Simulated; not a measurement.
## Two structure types, many compounds: Al2Cu type, I4/mcm against AlB2 type, P6/mmm

A comparison from first-principles data. The same compounds were relaxed in two structure types, A (Al2Cu type, I4/mcm) and B (AlB2 type, P6/mmm). The sign of the energy difference tells which of the two types is lower for a compound, and its size by how much.

PtGe2 serves as the reference. Energies compare within a row alone.

### Data

Computed with a plane-wave PAW program. energies: PBE, total energy at 0 K with the change to a 700 eV cutoff added (comparable within one formula alone); volumes: PBE, relaxed cell; gaps, gap of B: PBE; electronegativity spread: pymatgen's element table; height above the lowest phase: PBE, against the lowest phase of the formula computed here.

Definitions used: ΔE = E(B) − E(A); volume change = V(B)/V(A) − 1; shift = ΔE − ΔE_ref.

| crystal | E of A (eV/atom) | E of B (eV/atom) | V of A (Å³/atom) | V of B (Å³/atom) | gap of A (eV) | gap of B (eV) | electronegativity spread (Pauling) | lower of the two above the lowest phase (meV/atom) | E(B) − E(A) (meV/atom) | volume change (%) | ΔE against the reference (meV/atom) |
|---|---|---|---|---|---|---|---|---|---|---|---|
| MoSi2 | −2075.993 | −2075.723 | 15.42 | 14.02 | 0.00 | 0.00 | 0.26 | 383 | 270 | −9.1 | −150 |
| WSi2 | −3885.488 | −3885.141 | 15.56 | 14.12 | 0.00 | 0.00 | 0.46 | 333 | 347.0 | −9.3 | −73 |
| MoGe2 | −4515.367 | −4514.932 | 16.86 | 16.39 | 0.00 | 0.00 | 0.15 | 9 | 435.0 | −2.8 | 15 |
| WGe2 | −6324.813 | −6324.300 | 16.96 | 16.47 | 0.00 | 0.00 | 0.35 | 0 | 513.0 | −2.9 | 93 |
| NiSi2 | −2370.671 | −2370.204 | 12.56 | 13.11 | 0.00 | 0.00 | 0.01 | 130 | 467.0 | 4.4 | 47 |
| PdGe2 | −5187.783 | −5187.490 | 17.31 | 17.28 | 0.00 | 0.00 | 0.19 | 37 | 293.0 | −0.2 | −127 |
| PtGe2, reference | −7037.838 | −7037.418 | 17.51 | 17.42 | 0.00 | 0.00 | 0.27 | 0 | 420 | −0.5 | 0 |

Model phases, started by placing the elements on a structure type or from a typed cell, with no claim that they are known: MoSi2; WSi2; MoGe2; WGe2; NiSi2; PdGe2; PtGe2. Run without spin polarisation: NiSi2. No gap (0.00) means none at this level, which can close a small real gap. Spin–orbit coupling is left out unless named.

### Worked example

Worked for WGe2:

1. ΔE = 1000 × (−6324.300 − (−6324.813)) = 513.0 meV/atom
2. volume change: 100 × (16.47/16.96 − 1) = −2.9 %
3. ΔE against the reference: (513.0) − (420) = 93 meV/atom

For PtGe2, step by step:

- ΔE = 1000 × (−7037.418 − (−7037.838)) = 420 meV/atom
- volume change: 100 × (17.42/17.51 − 1) = −0.5 %

### Result

In order of ΔE, most in favour of B first: MoSi2 (270 ± 6.9), PdGe2 (293.0 ± 6.9), WSi2 (347.0 ± 6.9), PtGe2 (420 ± 6.9), MoGe2 (435.0 ± 6.9), NiSi2 (467.0 ± 6.9), WGe2 (513.0 ± 6.9). The ± follows from allowances picked for this note (energies 0.004 eV/atom, energies 0.004 eV/atom, 4 meV/atom on the figure itself), carried to first order and added in quadrature; ≈ joins neighbours closer than their two ± added in quadrature.

A is lower for MoSi2, WSi2, MoGe2, WGe2, NiSi2, PdGe2, PtGe2; B is lower for no row.

### Caveats

Phases never computed could lie lower. Vibrational terms are left out. Caveats that name a compound hold for one or both of its types. Rows are a sample of the formulas computed in both types, kept where one of the types is near the lowest computed phase for half the rows or more. Limits of the draw: compounds alone, the lowest cell of each type. As a rule kept out of such tables: 4f compounds, open-shell compounds run without a Hubbard term, cells found unstable in the tests at hand, cells close to a higher symmetry, and runs set to a pressure or over 12 % in volume from the crystal's fullest run.
